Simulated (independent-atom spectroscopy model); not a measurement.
# Electron backscattering and penetration of Pr₃NbCl₃O₆

Material: Pr₃NbCl₃O₆, density 5.624 g/cm³ (from a DFT-relaxed cell). Monte Carlo simulation with 6000 electron tracks, free-atom Dirac elastic cross sections and the Joy-Luo stopping power; no straggling, secondaries or channelling.

Beam tilt 60° from the normal.

| beam (keV) | backscatter coefficient | mean exit energy / beam energy | depth holding 99 % of tracks (nm) | median deposition depth (nm) | radius holding 90 % of exits (nm) |
| --- | --- | --- | --- | --- | --- |
| 7 | 0.51 | 0.77 | 270 | 68 | 170 |
| 10 | 0.53 | 0.78 | 480 | 120 | 280 |
| 15 | 0.52 | 0.79 | 920 | 240 | 560 |

Run: 0.97 s of CPU time on 1 thread of Intel(R) Xeon(R) Processor @ 2.60GHz (shared host), peak memory 0.87 GiB.
